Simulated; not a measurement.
Li3Sb:
```yaml
crystal:
  lattice:
    - [4.67884, 0.00000, 0.00000]
    - [-2.33942, 4.05200, 0.00000]
    - [0.00000, 0.00000, 8.32995]
  atoms:
    - { symbol: Li, position: [0.33333, 0.66667, 0.91230] }
    - { symbol: Li, position: [0.66667, 0.33333, 0.08770] }
    - { symbol: Li, position: [0.66667, 0.33333, 0.41230] }
    - { symbol: Li, position: [0.33333, 0.66667, 0.58770] }
    - { symbol: Li, position: [0.00000, 0.00000, 0.25000] }
    - { symbol: Li, position: [0.00000, 0.00000, 0.75000] }
    - { symbol: Sb, position: [0.66667, 0.33333, 0.75000] }
    - { symbol: Sb, position: [0.33333, 0.66667, 0.25000] }
```

Relaxed with r²SCAN.

Give the Bader charges and basin volumes of the independent atoms, r²SCAN in a plane-wave PAW code.



```json
[
 {"atom": "Li1", "Bader charge (e)": "+0.87", "Bader volume (Å³)": "4.2"},
 {"atom": "Li5", "Bader charge (e)": "+0.86", "Bader volume (Å³)": "4.1"},
 {"atom": "Sb7", "Bader charge (e)": "-2.59", "Bader volume (Å³)": "66.5"}
]
```

Space group P6_3/mmc. The first step of the workflow began from a Materials Project structure, measured or hypothetical; the Crystallography Open Database files this formula in space group No. 194, but the cells were not matched. Its standing as an ambient phase is unchecked. The cell was relaxed with r²SCAN under the symmetry of its start; its stability against distortions is not shown here. Scalar-relativistic: spin–orbit coupling is off unless named, which matters more the heavier the elements.

Potentials: the later of the program's two PAW sets.
